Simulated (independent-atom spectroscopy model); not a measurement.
X-ray reflectivity of WSe₂ / SiC

Calculated: specular X-ray reflectivity by Parratt recursion with Névot-Croce roughness and Henke factors; no beam divergence or background; θ is the grazing angle of incidence, not 2θ. Photon energy 8047.8 eV; layers from the top.

```tsv
layer	density (g/cm³)	thickness (nm)	roughness of its top (nm)
WSe₂	9.03	1.6	0.26
SiC	3.21	substrate	0.44
```

(θ (°), log₁₀ R): (0.100, -0.01), (0.150, -0.02), (0.200, -0.04), (0.250, -0.07), (0.300, -0.77), (0.350, -1.11), (0.400, -1.34), (0.450, -1.51), (0.500, -1.66), (0.550, -1.79), (0.600, -1.90), (0.650, -2.00), (0.700, -2.10), (0.750, -2.19), (0.800, -2.28), (0.850, -2.36), (0.900, -2.44), (0.950, -2.52), (1.000, -2.60), (1.050, -2.67), (1.100, -2.75), (1.150, -2.82), (1.200, -2.90), (1.250, -2.97), (1.300, -3.05), (1.350, -3.12), (1.400, -3.20), (1.450, -3.27), (1.500, -3.35), (1.550, -3.42), (1.600, -3.50), (1.650, -3.58), (1.700, -3.66), (1.750, -3.74), (1.800, -3.82), (1.850, -3.90), (1.900, -3.99), (1.950, -4.07), (2.000, -4.15), (2.050, -4.24), (2.100, -4.32), (2.150, -4.41), (2.200, -4.49), (2.250, -4.58), (2.300, -4.66), (2.350, -4.74), (2.400, -4.82), (2.450, -4.89), (2.500, -4.96), (2.550, -5.03)

The reflectivity stays below one half from 0.3° on. Away from its ends the grid shows no minima deeper than 0.02 in log₁₀ R, and log₁₀ R is -5.0 at 2.55°.
